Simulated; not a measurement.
According to plane-wave PAW LDA, BP in the orthorhombic phase (Pnma; B on 4c, P on 4c) relaxes to a = 6.211 Å, b = 3.193 Å, c = 5.326 Å. Its formation energy from the elements is -0.15 eV/atom, with no fitted shifts.

It is gapped at this level: 0.61 eV (indirect). The hole mass is 0.21, 0.52, 0.88 mₑ (principal values).

An equation-of-state fit gives a bulk modulus of 1340 kbar. The elastic constants imply a Debye temperature near 794 K. Born charges are B -0.49, P +0.49 e. The phonon dispersion is stable (no imaginary branch). Without the LO–TO term the highest mode at Γ lies at 928 cm^-1.

The start of the workflow was typed in or built on a structure type; neither database checked (COD, Materials Project) lists it. It is not the phase usual at ambient conditions (space group No. 216). The LDA relaxation kept the symmetry of its start. The volume moved by 22 % from the start of the relaxation. The references are the lowest solids computed at this level, not always the standard phases.

Potentials: the earlier of the program's two PAW sets. The files were generated under PBE; for other functionals the program regenerates the frozen cores, and for LDA and PBEsol the local potential too.
